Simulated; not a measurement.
An input:

Input:
```yaml
crystal:
  lattice:
    - [4.2347240093, 0.0, 0.0]
    - [-2.1173620046, 3.6673785701, 0.0]
    - [0.0, 0.0, 6.6570901333]
  atoms:
    - { symbol: Y, position: [0.0, 0.0, 0.0] }
    - { symbol: Al, position: [0.6666666667, 0.3333333333, 0.3569882208] }
    - { symbol: Al, position: [0.3333333333, 0.6666666667, 0.6430117792] }
    - { symbol: Ge, position: [0.6666666667, 0.3333333333, 0.7398437714] }
    - { symbol: Ge, position: [0.3333333333, 0.6666666667, 0.2601562286] }
kpoints:
  mp_grid: { grid: [11, 11, 6] }
hamiltonian:
  xc: r2scan
  pseudopotentials: { paw: { folder: ./paw }, kind: paw }
scf:
  occupations: { method: gaussian, width: 0.05 }
relax:
  f_tol: 0.01
  max_steps: 60
  cell: { stress_tol: 0.008 }
output: { eigenvalues: true }
```

Problem. How many symmetry operations and irreducible k-points will the run report?

Solution. 12 operations, 84 of 726 k-points.

Problem. With a cutoff of 500 eV, how many plane waves at Γ?

Solution. 2671.

It took very roughly 2.3 core-minutes on shared server cores.

Space group P-3m1. The first step of the workflow began from a Materials Project structure, measured or hypothetical; the Crystallography Open Database files this formula in space group No. 164, but the cells were not matched. Its standing as an ambient phase is unchecked. The cell was relaxed with r²SCAN under the symmetry of its start; whether a distortion lowers the energy is not shown. No spin polarisation was allowed.

Potentials: the earlier of the program's two PAW sets. The files were generated under PBE; for other functionals the program regenerates the frozen cores, and for LDA and PBEsol the local potential too.

The program is a plane-wave DFT code.
